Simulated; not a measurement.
SiO2:
```
CELL_PARAMETERS angstrom
      2.44940    -4.40154     0.00000
      2.44940     4.40154     0.00000
      0.00000     0.00000     8.13527
ATOMIC_POSITIONS crystal
  Si 0.43304 0.76064 0.06280
  Si 0.56696 0.23936 0.56280
  Si 0.76064 0.43304 0.93720
  Si 0.23936 0.56696 0.43720
  O  0.12903 0.56803 0.94813
  O  0.87097 0.43197 0.44813
  O  0.56803 0.12903 0.05187
  O  0.43197 0.87097 0.55187
  O  0.65407 0.34593 0.75000
  O  0.34593 0.65407 0.25000
  O  0.30239 0.30239 0.50000
  O  0.69761 0.69761 0.00000
```

Relaxed with LDA. Special points in fractions of this cell's reciprocal vectors: Γ (0.000, 0.000, 0.000); Y (-0.500, 0.500, 0.000); C0 (-0.327, 0.673, 0.000); Σ0 (0.327, 0.327, 0.000); Z (0.000, 0.000, 0.500); A0 (0.327, 0.327, 0.500); E0 (-0.327, 0.673, 0.500); T (-0.500, 0.500, 0.500); S (0.000, 0.500, 0.000); R (0.000, 0.500, 0.500).

**Question.** List the band energies nearest the valence-band maximum at these points for plane-wave PAW LDA.

**Answer.** In eV from the valence-band maximum; about four levels below and three above (degenerate sets whole), none deeper than 8.9 eV; points with the same levels are listed once.

```
k                     below                above
--  -----------------------  -------------------
Γ    -0.57 -0.35 -0.15 0.00       5.55 7.95 8.49
Y   -0.83 -0.76 -0.57 -0.01       7.88 8.16 8.89
C0  -0.97 -0.69 -0.60 -0.14       8.45 8.73 8.76
Z   -0.37 -0.37 -0.26 -0.26  6.43 6.43 8.81 8.81
A0  -0.63 -0.63 -0.50 -0.50  8.64 8.64 8.84 8.84
T   -0.66 -0.66 -0.37 -0.37  8.25 8.25 8.51 8.51
S   -0.73 -0.64 -0.49 -0.14       8.02 8.07 8.96
R   -0.62 -0.62 -0.42 -0.42  8.27 8.27 8.71 8.71
```

Space group C222_1. The first step of the workflow began from a Materials Project structure, measured or hypothetical; the Crystallography Open Database files this formula in space group No. 20, but the cells were not matched. It is not the phase usual at ambient conditions (space group No. 92, 152, 154). The LDA relaxation kept the symmetry of its start; phonons on a q-mesh show weakly imaginary modes.

Potentials: the later of the program's two PAW sets.
